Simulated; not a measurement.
BP:
Space group P6₃/mmc (No. 194); a = b = 3.198 Å, c = 7.968 Å, α = β = 90.00°, γ = 120.00°

```csv
atom,site,symmetry,x,y,z
B,2c,-6m2,0.3333,0.6667,0.2500
P,2d,-6m2,0.6667,0.3333,0.2500
```

Relaxed at zero pressure with r²SCAN+D4 in a plane-wave PAW code.

Task: The volume is raised by 3 % and shape and atoms relax at that volume. What pressure results, and how do the axes share the change?

Result: -0.4 GPa; a 0.1 %, b 0.1 %, c 2.8 %; the energy rises by 1 meV/atom.

Task: The gap sampled on the k-mesh is 0.87 eV before. And after?

Result: 0.97 eV.

Task: Give the new structure.

Result: 
Space group P6₃/mmc (No. 194); a = b = 3.201 Å, c = 8.191 Å, α = β = 90.00°, γ = 120.00°

| atom | site | symmetry | x | y | z |
|---|---|---|---|---|---|
| B | 2c | -6m2 | 0.3333 | 0.6667 | 0.2500 |
| P | 2d | -6m2 | 0.6667 | 0.3333 | 0.2500 |

The phase is kept; no other phase was compared at this pressure.

Space group P6_3/mmc. The start of the workflow was typed in or built on a structure type; neither database checked (COD, Materials Project) lists it. It is not the phase usual at ambient conditions (space group No. 216). Symmetry was held in the r²SCAN+D4 relaxation; whether a distortion lowers the energy is not shown.

Potentials: the later of the program's two PAW sets.
